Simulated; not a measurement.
Crystals of one structure type (rock salt) and one family of elements, relaxed and computed with an electronic-structure code at the LDA level (PAW).

| crystal | K_Hill (GPa) | G_Hill (GPa) |
|---|---|---|
| LaBi | 56.4 | 29.7 |
| LaSb | 60.7 | 32.3 |
| ScBi | 69.7 | 35.4 |
| LuSb | 72.9 | ? |
| LaAs | 75.2 | 43.4 |
| YAs | 88.0 | 57.2 |
| ScAs | 98.9 | 60.4 |

Question: Fit a straight line to ln G against ln K and predict the withheld value.

Answer: Least squares on the 6 shown rows: ln G = 1.37 × ln K + (-2.160), with a scatter of 5 %. For LuSb this gives 41.1. The run itself gave 43.6, slightly further from the line than the scatter.

Standing as an ambient phase not checked: LaBi, rock salt; LaSb, rock salt; ScBi, rock salt; LuSb, rock salt; LaAs, rock salt; YAs, rock salt; ScAs, rock salt. Perhaps ordered models of mixed-site phases: ScBi, rock salt. All cells were relaxed under the symmetry of their starts (and spin orders); stability against distortions was not tested throughout. Rows with no word on spin ran without spin polarisation. Spin–orbit coupling is left out wherever it is not named.

Potentials: the later of the program's two PAW sets.
